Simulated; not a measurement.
In2O3:
Space group R-3c, hexagonal axes (No. 167); a = 5.5127 Å, b = 5.5127 Å, c = 14.5341 Å, α = 90.00°, β = 90.00°, γ = 120.00°

| atom | site | symmetry | x | y | z |
|---|---|---|---|---|---|
| In | 12c | 3. | 0.0000 | 0.0000 | 0.1426 |
| O | 18e | .2 | 0.2958 | 0.2958 | 0.2500 |
(The calculation used a cell of 10 atoms; values per cell refer to that cell.)

Relaxed at zero pressure with PBEsol (plane waves, PAW).

The volume is lowered by 9 % and shape and atoms relax at that volume. What pressure results, and how do the axes share the change?

18.4 GPa; a -1.9 %, b -1.9 %, c -5.4 %; the energy rises by 61 meV/atom.

The gap sampled on the k-mesh is 1.11 eV before. And after?

1.62 eV.

Give the new structure.


Space group R-3c, hexagonal axes (No. 167); a = b = 5.407 Å, c = 13.749 Å, α = β = 90.00°, γ = 120.00°

```json
[
 {"atom": "In", "site": "12c", "symmetry": "3.", "x": "0.0000", "y": "0.0000", "z": "0.1391"},
 {"atom": "O", "site": "18e", "symmetry": ".2", "x": "0.2934", "y": "0.2934", "z": "0.2500"}
]
```

The phase is kept; no other phase was compared at this pressure.

The first step of the workflow began from a Materials Project structure, measured or hypothetical; the Crystallography Open Database files this formula in space group No. 167, but the cells were not matched. It is not the phase usual at ambient conditions (space group No. 206). The cell was relaxed with PBEsol under the symmetry of its start; its stability against distortions is not shown here. Spin–orbit coupling is left out wherever it is not named.

Potentials: the earlier of the program's two PAW sets. The files were generated under PBE; for other functionals the program regenerates the frozen cores, and for LDA and PBEsol the local potential too.
